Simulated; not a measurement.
Problem. Each is relaxed and computed with an electronic-structure code at the r²SCAN level (PAW). Which is the only one with a gap?
(A) HfSi, Pnma (Hf on 4c, Si on 4c)
(B) SiO2, P4_2/nmc (Si on 2a, O on 4d)
(C) LaSi2Ni2, I4/mmm (La on 2a, Si on 4e, Ni on 4d)
(D) Hf2Si, I4/mcm (Hf on 8h, Si on 4a)

Solution. B, SiO2, P4_2/nmc (Si on 2a, O on 4d). SiO2: gap 5.94 eV (indirect); LaSi2Ni2: metal; Hf2Si: metal; HfSi: metal. Constructed cells (a structure type filled with these elements, in neither database checked): SiO2, P4_2/nmc (Si on 2a, O on 4d). Not the usual ambient phase: SiO2, P4_2/nmc (Si on 2a, O on 4d). Standing as an ambient phase not checked: LaSi2Ni2, I4/mmm (La on 2a, Si on 4e, Ni on 4d); Hf2Si, I4/mcm (Hf on 8h, Si on 4a); HfSi, Pnma (Hf on 4c, Si on 4c). All cells were relaxed under the symmetry of their starts (and spin orders); stability against distortions was not tested throughout. Rows with no word on spin ran without spin polarisation. Scalar-relativistic: spin–orbit coupling is off unless named, which matters more the heavier the elements.

Potentials: the earlier of the program's two PAW sets. The files were generated under PBE; for other functionals the program regenerates the frozen cores, and for LDA and PBEsol the local potential too.
